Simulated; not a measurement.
An input:

Input:
```yaml
crystal:
  lattice:
    - [5.2469574343, -6.8122995075, 0.0]
    - [5.2469574343, 6.8122995075, 0.0]
    - [0.0, 0.0, 5.1109535752]
  atoms:
    - { symbol: Ga, position: [0.7828967585, 0.6751855473, 0.25] }
    - { symbol: Ga, position: [0.2171032415, 0.3248144527, 0.75] }
    - { symbol: Ga, position: [0.6751855473, 0.7828967585, 0.75] }
    - { symbol: Ga, position: [0.3248144527, 0.2171032415, 0.25] }
    - { symbol: Ga, position: [0.604047904, 0.395952096, 0.5010470185] }
    - { symbol: Ga, position: [0.395952096, 0.604047904, 0.4989529815] }
    - { symbol: Ga, position: [0.395952096, 0.604047904, 0.0010470185] }
    - { symbol: Ga, position: [0.604047904, 0.395952096, 0.9989529815] }
    - { symbol: Ga, position: [0.3623664956, 0.0895633231, 0.75] }
    - { symbol: Ga, position: [0.6376335044, 0.9104366769, 0.25] }
    - { symbol: Ga, position: [0.0895633231, 0.3623664956, 0.25] }
    - { symbol: Ga, position: [0.9104366769, 0.6376335044, 0.75] }
    - { symbol: Ga, position: [0.0863478133, 0.6608012326, 0.25] }
    - { symbol: Ga, position: [0.9136521867, 0.3391987674, 0.75] }
    - { symbol: Ga, position: [0.6608012326, 0.0863478133, 0.75] }
    - { symbol: Ga, position: [0.3391987674, 0.9136521867, 0.25] }
    - { symbol: Ga, position: [0.9841390259, 0.0158609741, 0.25] }
    - { symbol: Ga, position: [0.0158609741, 0.9841390259, 0.75] }
    - { symbol: Ga, position: [0.2174878218, 0.7825121782, 0.75] }
    - { symbol: Ga, position: [0.7825121782, 0.2174878218, 0.25] }
kpoints:
  mp_grid: { grid: [5, 5, 8] }
hamiltonian:
  xc: r2scan
  pseudopotentials: { paw: { folder: ./paw }, kind: paw }
scf:
  occupations: { method: gaussian, width: 0.1 }
relax:
  f_tol: 0.002
  max_steps: 60
  cell: { stress_tol: 0.015 }
output: { eigenvalues: true }
```

**Question.** How many symmetry operations and irreducible k-points will the run report?

**Answer.** 8 operations, 45 of 200 k-points.

**Question.** With a cutoff of 500 eV, how many plane waves at Γ?

**Answer.** 9301.

It took very roughly 30 core-minutes on shared server cores.

Space group Cmcm. The first step of the workflow began from a Materials Project structure, measured or hypothetical; the Crystallography Open Database files this formula in space group No. 63, but the cells were not matched. It is not the phase usual at ambient conditions (space group No. 64). The r²SCAN relaxation kept the symmetry of its start; whether a distortion lowers the energy is not shown.

Potentials: the earlier of the program's two PAW sets. The files were generated under PBE; for other functionals the program regenerates the frozen cores, and for LDA and PBEsol the local potential too.

The program is a plane-wave DFT code.
